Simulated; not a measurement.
## CmNiSi in the BaPtSb-type structure

Level of theory: DFT, PBE+U (U_eff = 4 eV on Cm 5f), scalar-relativistic, collinear spin; plane waves to 420 eV with PAW datasets, 8×8×8 k-mesh, Gaussian smearing of 0.05 eV. The datasets are the program's generated set soft_2.

```
Cm Ni Si
1.0
     3.99140    0.00000    0.00000
    -1.99570    3.45665    0.00000
     0.00000    0.00000    4.18709
Cm Ni Si
1 1 1
Direct
  0.00000 0.00000 0.00000
  0.66667 0.33333 0.50000
  0.33333 0.66667 0.50000
```

The structure was built from a prototype; whether the compound forms in it isn't claimed.

Magnetic state: ferromagnetic, site spin moments Cm 6.94 μB.

The run above is the reference. The same cell was run again with other input settings; several of them aren't fit for production, so the rows show the settings' effect and aren't properties of the material.

| keys changed | outcome | ΔE (meV/atom) | P (GPa) | gap on the mesh (eV) | cell moment (μB) | largest force component (eV/Å) | SCF iterations | rough core-seconds | new warnings |
| --- | --- | --- | --- | --- | --- | --- | --- | --- | --- |
| none (reference) | converged | 0.0 | -0.1 | metal | 7.29 | 0.000 | – | – | – |
| hamiltonian.dispersion: "d3bj"; hamiltonian.pseudopotentials: {"kind": "nc"}; scf.convergence.dr2_threshold: 0.0001 | converged | – | -60.3 | metal | 6.83 | 0.000 | 14 | 70 | cutoff below recommended; force scf threshold loose; stress scf threshold loose |
| hamiltonian.hubbard: {"sites": [{"species": "Cm", "l": "f", "u_eff": 4.0}]} → {"sites": [{"species": "Ni", "l": "d", "u_eff": 1.0}], "double_counting": "fll"}; scf.algorithm: "density_mixing" | converged | – | -1.5 | metal | 7.07 | 0.000 | 14 | 50 | – |
| scf.eigensolver.kind: "davidson"; basis.precision: "f64" | converged | 0.0 | -0.1 | metal | 7.29 | 0.000 | 12 | 60 | – |
| accuracy: "medium"; scf.mixing.algorithm: "broyden"; scf.mixing.beta: 0.7; scf.mixing.ndim: 2 | converged | 0.0 | -0.1 | metal | 7.29 | 0.000 | 13 | 50 | – |

ΔE is the energy with the smearing extrapolated to zero. It is left out where the change alters the Hamiltonian or the spin treatment. The varied runs start from atomic densities (corrected by the program's trained start where that serves), with the default search for lower states unless a row changes it, while the reference went on from a saved state, so a magnet may end in another state whatever the setting.

Problem. What happens with these changes: hamiltonian.pseudopotentials: {"kind": "paw", "source": "jth"}?

Solution. outcome refused, SCF iterations 0, rough core-seconds 0.1.

Other pseudopotential files need their own cutoff; where it is too low, pressure and moments show the cutoff and not the files.

The pair part of a dispersion correction pulls inward (a three-body part mostly pushes out), and in metals and ionic crystals with large ions it often overbinds.

3 further runs (cut off, refused for memory, with changed atoms or starts, or in doubt) are left out.

Of the reference: No spin–orbit coupling, a notable omission for heavy elements. The run wasn't fully tested for a lower electronic state. Site moments are of spin, integrated over atomic spheres.

Hardware used for the timed runs behind this: 2 threads of Arm Neoverse N1. The hosts were shared with other jobs. The program was a development build.
